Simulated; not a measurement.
InP:
```yaml
crystal:
  lattice:
    - [4.15257, 0.00000, 0.00000]
    - [-2.07628, 3.59623, 0.00000]
    - [0.00000, 0.00000, 13.59703]
  atoms:
    - { symbol: In, position: [0.66667, 0.33333, 0.00000] }
    - { symbol: P, position: [0.66667, 0.33333, 0.18771] }
    - { symbol: In, position: [0.00000, 0.00000, 0.25012] }
    - { symbol: P, position: [0.00000, 0.00000, 0.43717] }
    - { symbol: In, position: [0.33333, 0.66667, 0.50000] }
    - { symbol: P, position: [0.33333, 0.66667, 0.68771] }
    - { symbol: In, position: [0.00000, 0.00000, 0.75012] }
    - { symbol: P, position: [0.00000, 0.00000, 0.93717] }
```

Relaxed with PBEsol. Special points in fractions of this cell's reciprocal vectors: Γ (0.000, 0.000, 0.000); M (0.500, 0.000, 0.000); K (0.333, 0.333, 0.000); A (0.000, 0.000, 0.500); L (0.500, 0.000, 0.500); H (0.333, 0.333, 0.500).

### Question
List the band energies nearest the valence-band maximum at these points for the unnamed program at the PBEsol level (PAW).

### Answer
In eV from the valence-band maximum; about four levels below and three above (degenerate sets whole), none deeper than 8.9 eV; points with the same levels are listed once.

```tsv
k	below	above
Γ	-0.55 -0.55 -0.06 0.00 0.00	0.60 1.25 1.56
M	-1.76 -1.74 -1.27 -0.99	1.43 1.53 1.85
K	-2.57 -1.95 -1.95 -1.45	2.49 3.09 3.09
A	-0.18 -0.18 -0.18 -0.18	1.36 1.36 1.65 1.65
L	-1.79 -1.79 -1.25 -1.25	1.82 1.82 2.23 2.23
H	-2.04 -2.04 -1.78 -1.78	2.47 2.47 3.39 3.39
```

Space group P6_3mc. The start of the workflow was typed in or built on a structure type; the Crystallography Open Database copy checked does not list it. It is not the phase usual at ambient conditions (space group No. 216). Symmetry was held in the PBEsol relaxation; its stability against distortions is not shown here. Scalar-relativistic: spin–orbit coupling is off unless named, which matters more the heavier the elements.

Potentials: the earlier of the program's two PAW sets. The files were generated under PBE; for other functionals the program regenerates the frozen cores, and for LDA and PBEsol the local potential too.
